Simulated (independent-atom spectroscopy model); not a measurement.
## LaMg₂Ni: ion backscattering

Material: LaMg₂Ni, density 4.493 g/cm³ (from a cell in the Crystallography Open Database). Simulated ion backscattering from a thin film (Rutherford cross sections with L'Ecuyer screening, mean atomic weights, no energy loss or resonances); ideal resolution, and atoms about as light as the ion give no peak.

Input settings:

```yaml
task: "rbs"
elements: ["La", "Mg", "Ni"]
counts: [1, 2, 1]
density: 4.493   # g/cm^3
ion: "He"
ion_energy: 1.0   # MeV
scattering_angle: 170   # deg
```

Conditions: 1 MeV ⁴He ions, scattering angle 170°.

| energy (keV) | assignment | relative intensity | kinematic factor | cross section (b/sr) |
| --- | --- | --- | --- | --- |
| 517 | Mg | 8.6 | 0.5170 | 0.716 |
| 763 | Ni | 24.3 | 0.7625 | 4.05 |
| 892 | La | 100.0 | 0.8919 | 16.7 |

**Question.** How do the shares of the listed intensity compare with the atomic fractions?

**Answer.** La: 75.3 % of the intensity, 25.0 % of the atoms; Ni: 18.3 % of the intensity, 25.0 % of the atoms; Mg: 6.5 % of the intensity, 50.0 % of the atoms. The Rutherford cross section grows roughly as Z².
